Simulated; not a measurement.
In plane-wave PAW LDA, BaTiO$_{3}$ in the trigonal phase (R3m; Ba on 3a, Ti on 3a, O on 9b) relaxes to a = 5.576 Å, c = 6.842 Å. Ba has 12 nearest neighbours from 2.74 Å (cuboctahedral); Ti has 6 nearest neighbours from 1.89 Å (octahedral). Against the elements it lies at -3.33 eV/atom, with no fitted shifts.

The Kohn–Sham gap is 2.15 eV (indirect). The valence maximum lies at T and the conduction minimum at Γ. The hole mass is 1.2, 1.2, 2.2 mₑ (principal values).

The bulk modulus is 150 GPa. The relaxed-ion elastic constants in GPa are C11 = 299, C12 = 95.2, C13 = 59.2, C14 = -43.0, C33 = 292, C44 = 53.5. The elastic constants imply a Debye temperature near 480 K. Perturbation theory gives ε∞ = 6.36 (xx = yy), 6.05 (zz). Letting the ions move raises it to ε0 = 108 (xx = yy), 54.1 (zz). Born charges are Ba +2.80, Ti +6.66, O -3.15 e. Without the LO–TO term the highest mode at Γ lies at 15.32 THz.

This is a known low-temperature phase of the composition, computed here at zero pressure and temperature. The LDA relaxation kept the symmetry of its start; its stability against distortions is not shown here. No spin polarisation was allowed. The references are the lowest solids computed at this level, not always the standard phases (solids in place of the gases). Scalar-relativistic: spin–orbit coupling is off unless named, which matters more the heavier the elements.

Potentials: the earlier of the program's two PAW sets. The files were generated under PBE; for other functionals the program regenerates the frozen cores, and for LDA and PBEsol the local potential too.
